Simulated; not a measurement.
An input for a plane-wave PAW code:

```yaml
crystal:
  lattice:
    - [4.2618113404, 0.0, 0.0]
    - [0.0, 4.2618113404, 0.0]
    - [0.0, 0.0, 4.2618113404]
  atoms:
    - { symbol: Ra, position: [0.0, 0.0, 0.0] }
    - { symbol: Si, position: [0.5, 0.5, 0.5] }
basis:
  ecutwfc: 600
  ecutrho_ratio: 5
kpoints:
  mp_grid: { grid: [6, 6, 6] }
hamiltonian:
  xc: pbe
scf:
  occupations: { method: gaussian, width: 0.05 }
output:
  forces: true
  stress: true
  eigenvalues: true
```

This is a trial structure made by placing the elements on a prototype's sites, so it needn't be the stable form.

Problem. What will the run give?

Solution. Pressure -2.5 GPa, gap on the mesh zero (metallic) (PBE, scalar-relativistic).

Output, machine lines left out:

```
Pseudopotentials: kind: paw
Pseudopotential: Ra, paw, valence charge 20, recommended cutoff 540 eV (normal), Ra.paw
Pseudopotential: Si, paw, valence charge 4, recommended cutoff 420 eV (normal), Si.paw
Crystal: 2 atoms, lattice volume = 77.407 Å³
Basis set: ecut = 600 eV, 2553 PW (Γ), exchange–correlation on 80×80×80 points (8 copies of the dense FFT grid, shifted against one another)
Bands: 16, of which v1, the nominal top of the filled ones, is band 12 counted from 1 (11 counted from 0)
Symmetry: 48 space group operations
Space group: Pm-3m (ITA 221), of the structure as read, at distance tolerance 4.3e-5 Å
k-points: 20 of 216
Initial density: superposition of atomic densities (chi_scale 0.1, normalization cell, long waves kept (reshape's long-wave potential 0.00 eV rms))
Initial wavefunctions: pseudopotential atomic-orbital guess
Functional: x = pbe(κ = 0.804, μ = 0.21951), c = pbe(β = 0.06672)
```

SCF trace (energy estimate counted from the last row):
```
iteration  ΔE (eV)  density residual (eV)
        1    0.009                1.06e-1
        2    0.009                4.48e-2
        3  6.6e-04                2.32e-3
        4  5.0e-05                1.13e-4
        5  1.0e-06                9.55e-6
        6    0.000                6.03e-7
        7    0.000                1.17e-8
```

```
SCF 1 converged in 7 iterations: F = -15993.645105 eV  dr2 = 1.17e-8
SCF converged after 7 iterations
Free energy (F): -15993.645105 eV
E sigma→0 (E₀):  -15993.642142 eV
Entropy (-TS):   -0.005926 eV (-2.963 meV/atom)
Fermi energy:    7.896971 eV
--- Per-component energies (eV) ---
  E_band       = -595.727553
  E_kinetic    = 360.073559
  E_local      = -3319.863855  (includes V_loc(G=0)·N_el)
  E_nonlocal   = 510.840081
  E_hartree    = 1257.578898
  E_xc         = -651.177151
  E_vxc        = -238.266623  (∫ρ·V_xc dr)
  E_paw        = -11940.323982  (= ΣΔE_a)
  E_vpaw       = -423.671305  (= ΣTr[D̂ρ^β])
  E_aug_tail   = 0.000228  (compensation charges beyond the density's cutoff)
  E_ewald      = -2210.766955
  E_smearing   = -0.005926  (= −TS)
--- Forces (eV/Å), atoms counted from 1 ---
  atom   1  Ra     0.00000000     0.00000000     0.00000000
  atom   2  Si     0.00000000     0.00000000     0.00000000
--- Stress (GPa, compression-positive) ---
       -2.492720       0.000000       0.000000
        0.000000      -2.492720       0.000000
        0.000000       0.000000      -2.492720
  P = ⅓ Tr σ = -2.4927 GPa (-24.927 kbar)
```

Absolute energies hang on the potentials; compare differences alone.

Scalar-relativistic only: spin–orbit splittings of the heavy atoms' levels are missing. The k-mesh is coarse, so small energy differences aren't converged.

Cost: of two timed runs behind this (inputs of 2 atoms), the shorter took 2.3 s of wall time and the longer 32 s, on 2 threads (processor not recorded). Among them: PBE single point, 2.3 s. The program was a development build.
